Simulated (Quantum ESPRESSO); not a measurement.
# Electric field gradients in MgH2

```xyz
12
Lattice="4.8637 0.0000 0.0000 0.0000 4.6460 0.0000 0.0000 0.0000 4.7387" Properties=species:S:1:pos:R:3 pbc="T T T"
Mg     4.7197     3.4198     3.5466
Mg     0.1440     1.2262     1.1773
Mg     2.5759     3.4198     1.1773
Mg     2.2879     1.2262     3.5466
H      1.1809     2.5738     0.1366
H      3.6829     2.0723     2.5059
H      1.2510     2.5738     2.5059
H      3.6127     2.0723     0.1366
H      1.8472     0.4350     1.7113
H      3.0166     4.2110     4.0807
H      0.5847     0.4350     4.0807
H      4.2790     4.2110     1.7113
```
Geometry: a computed entry of the Materials Project; it was not checked against measured cells. It is MgH2 in Pca2₁; whether this form has been observed was not checked. Stability against distortions was not tested.

Convention: |Vzz| is the largest principal value, η_Q = (Vxx − Vyy)/Vzz, |C_Q| = |eQVzz/h|. Cores are frozen. Against all-electron runs on small test molecules, this scheme's |Vzz| missed by −3 to +1 % on H. Mg had no test against all-electron runs. Where η passes 0.9 the sign of Vzz means little. Static lattice: thermal averaging is not included.

Quadrupole moments taken as inputs (sizes, barn, from the tables of PySCF and pymatgen): ²⁵Mg 0.199, ²H 0.00286.

**Question.** What do the calculations give at each independent site (field gradients by the PAW reconstruction of the field gradient on a scalar-relativistic PBE ground state (a modified build of Quantum ESPRESSO, JTH datasets), 30 Ha, k-mesh 5×5×5 through Γ)?

**Answer.** 
```json
[
 {"site": "Mg (atoms 1, 2, 3, 4)", "site symmetry": "1", "Vzz (a.u.)": "0.115", "η_Q": "0.30", "∣C_Q∣ (MHz)": "5.38 (²⁵Mg)"},
 {"site": "H1 (atoms 5, 6, 7, 8)", "site symmetry": "1", "Vzz (a.u.)": "0.026", "η_Q": "0.95", "∣C_Q∣ (MHz)": "0.017 (²H)"},
 {"site": "H2 (atoms 9, 10, 11, 12)", "site symmetry": "1", "Vzz (a.u.)": "-0.049", "η_Q": "0.83", "∣C_Q∣ (MHz)": "0.033 (²H)"}
]
```
